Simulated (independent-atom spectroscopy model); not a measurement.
VN₂: photoelectron survey

Material: VN₂, density 5.689 g/cm³ (from a cell in the Crystallography Open Database). Simulated survey. Each area is atoms × Dirac-Hartree-Slater cross section × dipole angular factor (unpolarised light) × TPP-2M mean free path, with flat transmission and tabulated elemental binding energies, so there are no chemical shifts. The TPP-2M gap parameter is set to 0, which shortens the paths if the solid is an insulator. Listed are full shells bound by more than 14 eV, with kinetic energy above 150 eV and area above 1 % of the strongest (a doublet is listed only if both partners pass the cuts on binding and kinetic energy, and then whole if its stronger partner passes 1 %); Auger lines and the 2s levels of N, O and F are left out, and shallow levels are bands in real solids.

Conditions: photon energy 1486.7 eV, 54.7° between source and analyser.

| binding energy (eV) | assignment | relative intensity |
| --- | --- | --- |
| 37.2 | V 3p | 21.5 |
| 66.3 | V 3s | 11.5 |
| 401.6 | N 1s | 62.8 |
| 512.1 | V 2p3/2 | 100.0 |
| 519.8 | V 2p1/2 | 51.4 |
| 626.7 | V 2s | 53.0 |

Task: How do the shares of the listed intensity compare with the atomic fractions?

Result: V: 79.1 % of the intensity, 33.3 % of the atoms; N: 20.9 % of the intensity, 66.7 % of the atoms. Subshell cross sections and mean free paths differ from peak to peak.
